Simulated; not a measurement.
Volume from LDA minus that from r²SCAN (% of the latter), each on its own relaxed cell (plane waves, PAW; no spin–orbit coupling, no Hubbard U), over 21 phases of the class «elements»: what sign and size do you expect?

Mean -8.6 %, median -6.9 %, mean absolute 8.6 %; eight in ten lie between -14.4 and -3.4 %, and 0 % are above zero.

Some cases that may be named, with their rank among the 21 from the lowest: Cs, fcc (Cu type) -21.6 % (rank 1); I, molecular I2 type -16.7 % (rank 2); Ti, P6/mmm (Ti on 1a, Ti on 2d) -6.9 % (rank 11); In, body-centred tetragonal -6.3 % (rank 12); Re, 9R (Sm type) -2.5 % (rank 20); Si, P6_3/mmc (Si on 4f) -2.4 % (rank 21).

The phases are those computed here (of each formula those with measured values and the lowest at some level), not a balanced benchmark, and neither functional is the truth. Pairs that end in unlike spin orders or unlike minima (c/a over 6 % apart, 30 % for weakly bound crystals), magnets with 4f shells, solids of gases and phases set aside for tests are left out.

1 are weakly bound layers, chains or molecules. 1 relaxed far from the usual cell at some level.

Not the usual ambient phase: Cs, fcc (Cu type); Ti, P6/mmm (Ti on 1a, Ti on 2d); Re, 9R (Sm type); Si, P6_3/mmc (Si on 4f). Weakly bound layers, chains or molecules computed without a dispersion correction, so cells and soft constants are ill determined: I, molecular I2 type with LDA; I, molecular I2 type with r²SCAN. All cells were relaxed under the symmetry of their starts (and spin orders); stability against distortions was not tested throughout. Named crystals with no word on spin ran without spin polarisation. Scalar-relativistic: spin–orbit coupling is off unless named, which matters more the heavier the elements.

Potentials: the later of the program's two PAW sets.

The program is a plane-wave DFT code.
